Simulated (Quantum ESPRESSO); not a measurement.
**Band energies of Cd₂SeS**

```
Cd2SeS
1.0
    4.21187     0.00000     0.00000
   -2.10594     3.64759     0.00000
    0.00000     0.00000     6.87149
S Se Cd
1 1 2
Cartesian
  0.00000   0.00000   0.83493
  0.00000   2.43172   4.30720
  0.00000   0.00000   3.35951
  0.00000   2.43172   0.07399
```

norm-conserving PBE (stringent potentials; Quantum ESPRESSO, 120 Ry, scalar-relativistic); path ΓMKΓALHA,LM,KH; energies in eV from the valence-band maximum.

```csv
k (1/Å),point,band 31,band 32,band 33,band 34,band 35,band 36,band 37,band 38
0.00,Γ,-0.98,-0.98,-0.19,0.00,0.00,0.80,2.44,6.05
0.43,,-2.66,-2.10,-1.56,-0.64,-0.41,2.62,3.68,5.21
0.86,M,-3.70,-2.78,-2.05,-1.44,-0.80,3.28,3.54,4.81
0.99,,-3.69,-2.77,-2.17,-1.47,-0.96,3.48,3.80,4.77
1.36,K,-3.78,-3.22,-2.09,-1.89,-1.76,4.31,4.58,5.01
1.47,,-3.72,-3.11,-2.26,-1.73,-1.66,4.37,4.45,5.00
2.02,,-2.12,-1.69,-1.31,-0.46,-0.33,2.24,3.61,5.31
2.35,Γ,-0.98,-0.98,-0.19,0.00,0.00,0.80,2.44,6.05
2.58,,-1.27,-0.91,-0.91,-0.09,-0.09,1.74,2.53,5.87
2.81,A,-2.60,-0.81,-0.81,-0.20,-0.20,2.34,2.68,5.63
3.03,,-2.71,-1.19,-0.97,-0.76,-0.36,2.85,3.22,5.29
3.56,,-4.11,-1.71,-1.62,-1.35,-1.15,3.10,3.15,4.86
3.67,L,-4.20,-1.74,-1.61,-1.33,-1.18,3.06,3.11,4.85
3.97,,-4.12,-2.45,-2.06,-1.41,-1.15,3.72,3.75,5.30
4.17,H,-4.09,-2.75,-2.37,-1.39,-1.11,3.94,3.96,5.59
4.44,,-3.90,-2.31,-1.90,-1.44,-1.21,3.81,3.92,5.26
4.89,,-2.80,-1.31,-1.07,-0.95,-0.48,3.08,3.44,5.18
5.16,A,-2.60,-0.81,-0.81,-0.20,-0.20,2.34,2.68,5.63
5.16,L,-4.20,-1.74,-1.61,-1.33,-1.18,3.06,3.11,4.85
5.62,M,-3.70,-2.78,-2.05,-1.44,-0.80,3.28,3.54,4.81
5.62,K,-3.78,-3.22,-2.09,-1.89,-1.76,4.31,4.58,5.01
6.08,H,-4.09,-2.75,-2.37,-1.39,-1.11,3.94,3.96,5.59
```

The PBE gap is direct, 0.80 eV at Γ.

Spin-orbit splittings are left out.

Geometry relaxed with PBEsol.

The structure is a Materials Project entry; no match was found in the copy of COD used, and its stability was not checked.
